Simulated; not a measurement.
**Is this EuH₄ stable against decomposition?**

Theory: DFT PBE, scalar-relativistic, plane waves, PAW. Settings: cutoff 420 eV, Γ-centred meshes spaced at most about 0.3 Å⁻¹, and about 0.25 Å⁻¹ or finer for metals (2π included), Gaussian smearing. Spin is collinear.

Energies over the elements count from the elements' standard structures at the same level (H₂ as a molecule), with no fitted energy shifts.

These are static total energies at zero pressure. With hydrogen, zero-point motion can shift formation energies by some tens of meV/atom. The 4f shell of Eu is treated without a Hubbard U, which places its levels poorly. Another magnetic order may lie lower.

The competitors are the elements and 1 reference phase of this chemical system (from databases or known types: EuH2), relaxed at the same level; other known phases may be missing.

The candidate was reached from: BaGa4 type (I4/mmm).

```cif
data_structure
_symmetry_space_group_name_H-M 'P 1'
_symmetry_Int_Tables_number 1
_cell_length_a 4.1470
_cell_length_b 4.1470
_cell_length_c 4.1470
_cell_angle_alpha 123.731
_cell_angle_beta 123.731
_cell_angle_gamma 83.650
_cell_volume 47.27
loop_
_atom_site_label
_atom_site_type_symbol
_atom_site_fract_x
_atom_site_fract_y
_atom_site_fract_z
_atom_site_occupancy
Eu1 Eu 0.00000 0.00000 0.00000 1
H1 H 0.56375 0.56375 0.00000 1
H2 H 0.25000 0.75000 0.50000 1
H3 H 0.75000 0.25000 0.50000 1
H4 H 0.43625 0.43625 0.00000 1
```

Question: Is it stable, and against what?

Answer: Not stable. Its formation energy is -0.269 eV/atom. The lowest competing mixture at this composition is this:

```tsv
phase	space group	source	share of atoms	ΔE_f (eV/atom)
H₂ gas	-	element	0.4000	0.000
EuH2	Pnma (No. 62)	Materials Project	0.6000	-0.584
```

The mixture lies at -0.350 eV/atom, and the candidate lies 81 meV/atom above it (82 meV/atom from unrounded values). The candidate matches no cell in the subsets of the Crystallography Open Database and the Materials Project at hand. At finite temperature the entropy of the gas favours decomposition further. Checks: no imaginary mode at Γ (other wave vectors untested). It carries parallel moments up to 6.6 μB.
